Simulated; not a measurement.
PbO:
```
CELL_PARAMETERS angstrom
      4.03435     0.00000     0.00000
      0.00000     4.03435     0.00000
      0.00000     0.00000     4.99524
ATOMIC_POSITIONS crystal
  Pb 0.50000 0.00000 0.23767
  Pb 0.00000 0.50000 0.76233
  O  0.00000 0.00000 0.00000
  O  0.50000 0.50000 0.00000
```

Relaxed with PBE+D3(BJ).

### Question
Decompose the optical modes at the zone centre into irreducible representations, and say which are infrared and Raman allowed.

### Answer
Point group 4/mmm: Γ_opt = A1g + A2u + B1g + 2Eg + Eu. Infrared: A2u, Eu. Raman: A1g, B1g, Eg.

### Question
Assign frequencies (DFPT, PBE+D3(BJ) (plane waves, PAW); without the LO–TO term).

### Answer
Eg 81, A1g 143, Eu 240, B1g 330, A2u 378, Eg 395 cm⁻¹.

Subscripts of B labels follow the axes of the standard setting.

Space group P4/nmm. Symmetry was held in the PBE+D3(BJ) relaxation; phonons on a q-mesh show no instability. Spin–orbit coupling is left out wherever it is not named.

Potentials: the later of the program's two PAW sets.
